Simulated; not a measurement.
MnNi$_{3}$:
```
CELL_PARAMETERS angstrom
      3.56591     0.00000     0.00000
      0.00000     3.56591     0.00000
      0.00000     0.00000     3.56591
ATOMIC_POSITIONS crystal
  Ni 0.00000 0.50000 0.50000
  Ni 0.50000 0.00000 0.50000
  Ni 0.50000 0.50000 0.00000
  Mn 0.00000 0.00000 0.00000
```
Starting moments (μB, in the order of the atoms Ni Ni Ni Mn): 0.5 0.5 0.5 3.4.

Relaxed with PBE.

### Question
Which orbitals make up the states near the Fermi level in plane-wave PAW PBE?

### Answer
Within 0.5 eV of the Fermi level: Ni 3d 72 %, Mn 3d 20 %. Projections are on Löwdin-orthogonalised atomic valence shells; empty p or d shells of many metals are not among them.

### Question
Tabulate the density of states.

### Answer
States/eV per cell of 4 atoms, in 0.25 eV bins, energy from the Fermi level.

| E (eV) | total | Ni 3d | Mn 3d | Ni 4s |
|---|---|---|---|---|
| -7.85 | 0.27 | 0.00 | 0.00 | 0.20 |
| -7.60 | 0.31 | 0.00 | 0.00 | 0.23 |
| -7.35 | 0.36 | 0.00 | 0.00 | 0.26 |
| -7.10 | 0.40 | 0.01 | 0.00 | 0.29 |
| -6.85 | 0.45 | 0.01 | 0.01 | 0.32 |
| -6.60 | 0.50 | 0.02 | 0.01 | 0.36 |
| -6.35 | 0.55 | 0.03 | 0.01 | 0.39 |
| -6.10 | 0.67 | 0.04 | 0.02 | 0.47 |
| -5.85 | 0.68 | 0.06 | 0.03 | 0.47 |
| -5.60 | 0.74 | 0.08 | 0.04 | 0.49 |
| -5.35 | 0.90 | 0.13 | 0.07 | 0.54 |
| -5.10 | 1.12 | 0.22 | 0.11 | 0.60 |
| -4.85 | 1.71 | 0.52 | 0.29 | 0.69 |
| -4.60 | 2.54 | 0.97 | 0.57 | 0.78 |
| -4.35 | 2.77 | 1.20 | 0.61 | 0.73 |
| -4.10 | 3.59 | 1.92 | 0.75 | 0.66 |
| -3.85 | 5.31 | 3.39 | 1.02 | 0.57 |
| -3.60 | 5.79 | 4.02 | 1.07 | 0.36 |
| -3.35 | 5.76 | 4.01 | 1.14 | 0.30 |
| -3.10 | 6.25 | 4.75 | 1.03 | 0.22 |
| -2.85 | 7.45 | 5.79 | 1.20 | 0.17 |
| -2.60 | 8.12 | 6.54 | 1.11 | 0.14 |
| -2.35 | 8.97 | 7.14 | 1.23 | 0.18 |
| -2.10 | 10.44 | 8.28 | 1.57 | 0.19 |
| -1.85 | 9.48 | 7.74 | 1.14 | 0.21 |
| -1.60 | 7.82 | 6.43 | 0.88 | 0.20 |
| -1.35 | 10.96 | 9.11 | 1.38 | 0.19 |
| -1.10 | 9.90 | 7.89 | 1.62 | 0.15 |
| -0.85 | 11.31 | 9.20 | 1.69 | 0.11 |
| -0.60 | 10.77 | 8.51 | 1.73 | 0.14 |
| -0.35 | 7.67 | 5.43 | 1.80 | 0.14 |
| -0.10 | 4.33 | 2.90 | 1.15 | 0.14 |
| 0.15 | 3.63 | 2.93 | 0.42 | 0.15 |
| 0.40 | 1.62 | 1.14 | 0.16 | 0.18 |
| 0.65 | 0.87 | 0.38 | 0.12 | 0.21 |
| 0.90 | 1.15 | 0.43 | 0.28 | 0.23 |
| 1.15 | 4.24 | 1.35 | 2.12 | 0.34 |
| 1.40 | 7.10 | 2.47 | 3.74 | 0.53 |
| 1.65 | 3.72 | 1.13 | 2.02 | 0.29 |
| 1.90 | 2.22 | 0.36 | 1.36 | 0.20 |
| 2.15 | 2.55 | 0.37 | 1.61 | 0.24 |
| 2.40 | 1.99 | 0.29 | 1.08 | 0.25 |
| 2.65 | 1.26 | 0.17 | 0.44 | 0.24 |
| 2.90 | 0.97 | 0.13 | 0.26 | 0.19 |
| 3.15 | 0.91 | 0.12 | 0.22 | 0.16 |
| 3.40 | 1.24 | 0.16 | 0.36 | 0.18 |
| 3.65 | 1.48 | 0.18 | 0.43 | 0.25 |
| 3.90 | 1.18 | 0.13 | 0.27 | 0.21 |
| 4.15 | 1.06 | 0.11 | 0.20 | 0.19 |
| 4.40 | 0.97 | 0.09 | 0.15 | 0.17 |
| 4.65 | 0.88 | 0.08 | 0.12 | 0.15 |

Space group Pm-3m (Cu3Au type). The workflow started from an entry of the Crystallography Open Database (COD). Its standing as an ambient phase is unchecked. The cell was relaxed with PBE under the symmetry of its start; whether a distortion lowers the energy is not shown. Magnetic state: ferromagnetic, chosen from 5 collinear starts compared on coarse meshes (ties went to the first, and starts can fall back to one state), not a proven ground state.

Potentials: the later of the program's two PAW sets.
